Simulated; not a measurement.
Input:

HfN:
```
HfN
1.0
   -1.47776     1.47776     5.36681
    1.47776    -1.47776     5.36681
    1.47776     1.47776    -5.36681
Hf N
2 2
Direct
  0.00409   0.00409   0.00000
  0.75409   0.25409   0.50000
  0.41191   0.41191   0.00000
  0.16191   0.66191   0.50000
```

This is the PBEsol-relaxed structure.

All from plane-wave PAW PBEsol, unless another level is named. Estimate the electronic character.

metallic (no gap).

And the formation energy from the elements (no fitted shifts)?

-1.45 eV/atom.

Predict the density of states at the Fermi level.

0.71 states/eV per atom (mean over ±0.08 eV).

Space group I4_1md. The cell is a constructed one: a structure type filled with these elements; neither database checked (COD, Materials Project) lists it. It is not the phase usual at ambient conditions (space group No. 225). Symmetry was held in the PBEsol relaxation; whether a distortion lowers the energy is not shown. The run is not spin-polarised. The references are the lowest solids computed at this level, not always the standard phases (solids in place of the gases). Scalar-relativistic: spin–orbit coupling is off unless named, which matters more the heavier the elements.

Potentials: the earlier of the program's two PAW sets. The files were generated under PBE; for other functionals the program regenerates the frozen cores, and for LDA and PBEsol the local potential too.
